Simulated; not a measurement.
**Settings and field gradients in MoS2 with indium replacing Mo**

Cell: a supercell of MoS2 (space group P6_3/mmc) built from an entry of the Crystallography Open Database (COD), with all atoms left at the host's positions.

```yaml
crystal:
  lattice:
    - [9.50700, 0.00000, 0.00000]
    - [-3.16900, 5.48887, 0.00000]
    - [0.00000, 0.00000, 12.32400]
  atoms:
    - { symbol: In, position: [0.11111, 0.33333, 0.25000] }
    - { symbol: Mo, position: [0.11111, 0.83333, 0.25000] }
    - { symbol: Mo, position: [0.44444, 0.33333, 0.25000] }
    - { symbol: Mo, position: [0.44444, 0.83333, 0.25000] }
    - { symbol: Mo, position: [0.77778, 0.33333, 0.25000] }
    - { symbol: Mo, position: [0.77778, 0.83333, 0.25000] }
    - { symbol: Mo, position: [0.22222, 0.16667, 0.75000] }
    - { symbol: Mo, position: [0.22222, 0.66667, 0.75000] }
    - { symbol: Mo, position: [0.55556, 0.16667, 0.75000] }
    - { symbol: Mo, position: [0.55556, 0.66667, 0.75000] }
    - { symbol: Mo, position: [0.88889, 0.16667, 0.75000] }
    - { symbol: Mo, position: [0.88889, 0.66667, 0.75000] }
    - { symbol: S, position: [0.11111, 0.33333, 0.62300] }
    - { symbol: S, position: [0.11111, 0.83333, 0.62300] }
    - { symbol: S, position: [0.44444, 0.33333, 0.62300] }
    - { symbol: S, position: [0.44444, 0.83333, 0.62300] }
    - { symbol: S, position: [0.77778, 0.33333, 0.62300] }
    - { symbol: S, position: [0.77778, 0.83333, 0.62300] }
    - { symbol: S, position: [0.22222, 0.16667, 0.12300] }
    - { symbol: S, position: [0.22222, 0.66667, 0.12300] }
    - { symbol: S, position: [0.55556, 0.16667, 0.12300] }
    - { symbol: S, position: [0.55556, 0.66667, 0.12300] }
    - { symbol: S, position: [0.88889, 0.16667, 0.12300] }
    - { symbol: S, position: [0.88889, 0.66667, 0.12300] }
    - { symbol: S, position: [0.11111, 0.33333, 0.87700] }
    - { symbol: S, position: [0.11111, 0.83333, 0.87700] }
    - { symbol: S, position: [0.44444, 0.33333, 0.87700] }
    - { symbol: S, position: [0.44444, 0.83333, 0.87700] }
    - { symbol: S, position: [0.77778, 0.33333, 0.87700] }
    - { symbol: S, position: [0.77778, 0.83333, 0.87700] }
    - { symbol: S, position: [0.22222, 0.16667, 0.37700] }
    - { symbol: S, position: [0.22222, 0.66667, 0.37700] }
    - { symbol: S, position: [0.55556, 0.16667, 0.37700] }
    - { symbol: S, position: [0.55556, 0.66667, 0.37700] }
    - { symbol: S, position: [0.88889, 0.16667, 0.37700] }
    - { symbol: S, position: [0.88889, 0.66667, 0.37700] }
```

Atom numbers follow the list; atoms alike are taken as one site, whose name carries the number of the first.

Reference run. The numbers come from a DFT calculation (PBE, plane waves and PAW, scalar-relativistic, collinear spin, 420 eV cutoff, Γ-centred 3×4×2 k-points, Fermi–Dirac smearing 0.01 eV). Start moments as typed (μB): 1 on each In, none on the rest.

It gives V_zz (10²¹ V/m²) In -9.12 (η 0.19), Mo2 -9.86 (η 0.12), S24 -5.85 (η 0.05), among others. Each of these runs changes the input as listed (caps on SCF iterations aside):

A. basis.ecutwfc: not typed → 450 eV; scf.lower_state_search: not typed → standard; hamiltonian.xc: pbe → rpbe
B. kpoints.mp_grid.grid: [3, 4, 2] → [2, 3, 1]

(1) How does each run end, and how far do the gradients move?

Results:

(1) 

| run | In V_zz (η) | Mo2 V_zz (η) | S24 V_zz (η) | largest change of a gradient tensor, all atoms | note |
| --- | --- | --- | --- | --- | --- |
| A | -9.17 (0.17) | -9.92 (0.13) | -5.90 (0.05) | 0.31 | converged; another functional |
| B | -9.03 (0.36) | -9.82 (0.17) | -6.00 (0.10) | 1.23 | converged; mesh coarser than the reference's; absolute moment 0.8 → 0.1 μB; mixing stalled and the program minimised the free energy directly |

Run B moves them most, on S19 (V_zz from 3.78 to 3.23).

Run A changes basis.ecutwfc, hamiltonian.xc together, so the table can't tell their shares apart.

On the reference run: The defect repeats with the cell of 36 atoms, so it feels its images: sites between two images don't show the values beside a lone defect, and zeros or small values of η there can come from the images' arrangement. Mo and S carry a gradient in the pure host already, so the values there aren't the defect's effect alone. The shape of the repeated cell lowers the symmetry of the defect's site from -6m2 to m, so η and the spread among like neighbours partly reflect the cell. The defect cell has no gap above 0.1 eV on its mesh, so the values can hang on the smearing and the k-mesh. Without spin–orbit coupling (the program notes it for In and Mo) the gradients can shift by some per cent, and by up to a factor of two as the program warns. The cell keeps the host's lattice, and with the defect in it the PBE pressure is 6 GPa. The run lost most of its start moments on In; a state with other moments may lie lower. The neighbours have not yet relaxed around the defect (largest force 2.1 eV/Å), and relaxing can change the values around it severalfold.

Time and hardware: 3 timed runs behind this (inputs of 36 atoms) needed 4.5 to 6.6 min of wall time each, on 4 threads of Arm Neoverse V2. Launch command: `dft run input.yaml --threads 4 --pin off --max-ram 10240MiB --backend cpu --events-out ev --progress --plain --runs-dir out`. The machines were shared, and the program was a development build.
